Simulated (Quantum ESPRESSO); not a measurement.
# Band energies of CdBr2 monolayer

```
CdBr2
1.0
    3.97011     0.00000     0.00000
   -1.98506     3.43822     0.00000
    0.00000     0.00000    16.10000
Br Cd
2 1
Direct
  0.66667   0.33333   0.09638
  0.33333   0.66667   0.90362
  0.00000   0.00000   0.00000
```

norm-conserving PBEsol (Quantum ESPRESSO, 102 Ry, with spin-orbit coupling); path ΓMKΓ; energies in eV from the valence-band maximum.

| k (1/Å) | point | band 34 | band 35 | band 36 | band 37 | band 38 | band 39 | band 40 | band 41 |
|---|---|---|---|---|---|---|---|---|---|
| 0.00 | Γ | 0.00 | 3.18 | 3.18 | 5.08 | 5.08 | 7.42 | 7.42 | 7.64 |
| 0.11 |  | -0.06 | 3.31 | 3.31 | 5.25 | 5.25 | 7.40 | 7.40 | 7.46 |
| 0.23 |  | -0.14 | 3.64 | 3.64 | 5.66 | 5.66 | 7.05 | 7.05 | 7.52 |
| 0.34 |  | -0.16 | 3.97 | 3.97 | 5.98 | 5.98 | 6.97 | 6.97 | 7.63 |
| 0.57 |  | -0.19 | 4.03 | 4.03 | 5.95 | 5.95 | 7.70 | 7.70 | 8.13 |
| 0.69 |  | -0.20 | 3.85 | 3.85 | 5.93 | 5.93 | 7.77 | 7.77 | 8.32 |
| 0.80 |  | -0.20 | 3.70 | 3.70 | 5.91 | 5.91 | 7.81 | 7.81 | 8.11 |
| 0.91 | M | -0.20 | 3.65 | 3.65 | 5.89 | 5.89 | 7.88 | 7.88 | 7.98 |
| 1.12 |  | -0.36 | 3.94 | 3.94 | 6.39 | 6.39 | 7.88 | 7.88 | 8.18 |
| 1.23 |  | -0.43 | 4.15 | 4.15 | 6.83 | 6.83 | 7.61 | 7.61 | 8.45 |
| 1.34 |  | -0.49 | 4.29 | 4.29 | 7.17 | 7.17 | 7.42 | 7.42 | 8.77 |
| 1.44 | K | -0.54 | 4.32 | 4.32 | 7.27 | 7.27 | 7.37 | 7.37 | 8.94 |
| 1.63 |  | -0.42 | 4.29 | 4.29 | 7.19 | 7.19 | 7.29 | 7.29 | 8.62 |
| 1.73 |  | -0.38 | 4.28 | 4.28 | 7.10 | 7.10 | 7.20 | 7.20 | 8.41 |
| 1.82 |  | -0.37 | 4.29 | 4.29 | 6.95 | 6.95 | 7.11 | 7.11 | 8.18 |
| 1.92 |  | -0.38 | 4.30 | 4.30 | 6.76 | 6.76 | 7.02 | 7.02 | 7.89 |
| 2.11 |  | -0.36 | 4.09 | 4.09 | 6.39 | 6.39 | 6.69 | 6.69 | 7.58 |
| 2.21 |  | -0.25 | 3.83 | 3.83 | 5.95 | 5.95 | 6.86 | 6.86 | 7.53 |
| 2.30 |  | -0.15 | 3.52 | 3.52 | 5.52 | 5.52 | 7.16 | 7.16 | 7.48 |
| 2.50 | Γ | 0.00 | 3.18 | 3.18 | 5.08 | 5.08 | 7.42 | 7.42 | 7.64 |

The PBEsol gap is direct, 3.18 eV at Γ. The valence-band maximum lies 7.02 eV below the vacuum level.

Geometry relaxed with PBEsol.

This is a model layer cut from the bulk structure; whether it is stable on its own was not checked.
